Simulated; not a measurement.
Consider the following.

Starting cell, TlCl (CsCl type):

```
TlCl
1.0
    7.80012     0.00000     0.00000
    3.90006     3.90006     0.00000
    0.00000     0.00000     3.90006
Tl Cl
2 2
Cartesian
  0.00000   0.00000   0.00000
  3.90006   0.00000   0.00000
  9.75016   1.95003   1.95003
  5.85009   1.95003   1.95003
```

The atoms are displaced by Q × the pattern below (from a DFPT mode at M = (0.5, 0.5, 0.0), largest move 1; Q in Å), at fixed cell. (q is in reciprocal vectors of the primitive cell; the cell shown is doubled to hold the pattern.)

```csv
atom,x,y,z
Tl1,0.000,0.000,1.000
Tl2,0.000,0.000,-1.000
```

Atoms not listed stay in place.

All values below come from PBE (plane waves to 420 eV, PAW, scalar-relativistic). k mesh 9×9×9 (Γ-centred), Fermi-Dirac smearing 0.05 eV. E stands for the smeared free energy. Spin-orbit coupling is left out, though Tl is heavy. TlCl was relaxed with its symmetry unable to fall. The zero of ΔE is the undisplaced structure.

The scan covers Q from -0.660 to 0.660 Å in 13 points.

Question: Which space group does the distorted structure have?

Answer: P4/nmm (No. 129), lowered from Pm-3m.

Question: Is this a single well or a double well?

Answer: A double well: the undisplaced structure is a maximum between two minima.

Question: What is the energy change at Q = 0.660 Å?

Answer: 71.8 meV/cell.

Question: By a smooth curve through the points, how far does the most displaced atom move to reach the deepest minimum?

Answer: 0.32 Å from zero.

Question: By a smooth curve, how deep is the well, measured from the undisplaced structure?

Answer: 9.9 meV/cell, cell held fixed.

(A displaced cell: forces are minus the slopes of the energy, force constants its curvatures, and phonons follow from these.)
